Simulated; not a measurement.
Be₂C (fluorite or antifluorite type, Fm-3m) at seven volumes, plane-wave PAW PBEsol, scaled uniformly. One row is withheld.

```json
[
 {"V (Å³/atom)": "6.071", "P (GPa)": "22.89"},
 {"V (Å³/atom)": "6.271", "P (GPa)": "14.19"},
 {"V (Å³/atom)": "6.472", "P (GPa)": "6.62"},
 {"V (Å³/atom)": "6.672", "P (GPa)": "0.00"},
 {"V (Å³/atom)": "6.872", "P (GPa)": "?"},
 {"V (Å³/atom)": "7.072", "P (GPa)": "-10.84"},
 {"V (Å³/atom)": "7.272", "P (GPa)": "-15.27"}
]
```

Problem. Fit the shown pressures and predict the withheld one.

Solution. Third-order Birch–Murnaghan: P = (3/2)B₀(x^(7/2) − x^(5/2))[1 + (3/4)(B′ − 4)(x − 1)] with x = (V₀/V)^(2/3). Least squares on the six rows gives V₀ = 6.672 Å³/atom, B₀ = 206.0 GPa, B′ = 3.47. At V = 6.872, x = 0.9805 and P = -5.78 GPa. The run itself gave -5.78 GPa.

The cell was relaxed with PBEsol under the symmetry of its start.

Potentials: the earlier of the program's two PAW sets. The files were generated under PBE; for other functionals the program regenerates the frozen cores, and for LDA and PBEsol the local potential too.
